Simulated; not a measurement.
# SCF questions for Al5Si3

We look at Al5Si3: a thin unrelaxed slab with vacuum, with 16 atoms per cell.

```
CELL_PARAMETERS angstrom
4.78137 0.00000 0.00000
-2.34775 -6.77761 0.00000
0.00000 0.00000 19.72986
ATOMIC_POSITIONS crystal
Si 0.09023 0.03913 0.15092
Si 0.58434 0.97516 0.14265
Si 0.72110 0.83645 0.30241
Si 0.10139 0.44763 0.20120
Si 0.45221 0.17598 0.31287
Si 0.58714 0.47307 0.08676
Al 0.95235 0.30653 0.08579
Al 0.73806 0.85135 0.02218
Al 0.57105 0.69615 0.19862
Al 0.96012 0.18014 0.22543
Al 0.22210 0.82988 0.25405
Al 0.12494 0.70087 0.07310
Al 0.43846 0.09002 0.02949
Al 0.39802 0.33518 0.19726
Al 0.85203 0.52234 0.30707
Al 0.38569 0.53915 0.31453
```

Numbers behind element symbols give the atom's place in this list.

These are results of DFT, PBEsol, PAW, plane waves, scalar-relativistic in a development build ahead of 0.2.0, not measurements.

```json
{
  "Plane-wave cutoff": "420 eV",
  "k-point mesh": "5×3×1 (Γ-centred)",
  "Occupations": "Fermi–Dirac smearing, 0.1 eV",
  "Valence electrons": "54",
  "Spin": "off"
}
```

The starting density is a sum of atomic densities corrected by a trained network, so it is already close to self-consistency.

Default run: converged in 7 iterations, without spin polarisation. The search for lower states is off, and runs that name a mixer don't switch to direct minimisation.

**Question.** Outcome with mesh with a zero?

**Answer.** Input refused. invalid value for `kpoints.mp_grid.grid`: each dimension must be in 1..=255

**Question.** Change to linear mixing, β 0.7, Kerker (limit 100 iterations). Does it converge, and to what?

**Answer.** Not converged after 100 iterations. The residual is still falling at the end, but too slowly: by 6.3 decades in 100 iterations (from 4.7e-01 to 2.5e-07 eV); the run has run out of iterations.

**Question.** Change to linear mixing, β 0.4, Kerker (limit 100 iterations). Does it converge, and to what?

**Answer.** Not converged after 100 iterations. The residual is still falling at the end, but too slowly: by 4.9 decades in 100 iterations (from 4.7e-01 to 5.8e-06 eV); the run has run out of iterations.

**Question.** Outcome with cutoff 30 eV (limit 100 iterations)?

**Answer.** Converged in 14 iterations: free energy shifted by +3623 meV/atom, so these numbers say nothing of the material, forces change by up to 14.837 eV/Å.

**Question.** Outcome with dipole correction on?

**Answer.** Converged in 7 iterations: free energy shifted by +0.1 meV/atom, zero-width estimate shifted by +0.1 meV/atom, forces change by up to 0.002 eV/Å.

Time and hardware: 5 of the runs behind this (inputs of 16 atoms; 2 unconverged or failed) lasted 1.2 to 65 s of wall time each (median 19 s), on 2 threads of Arm Neoverse V1. Launch command: `dft run input.yaml --threads 2 --pin off --max-ram 5120MiB --backend cpu --events-out ev --progress --plain --runs-dir out`. The hosts were shared with other jobs, which can slow a run.
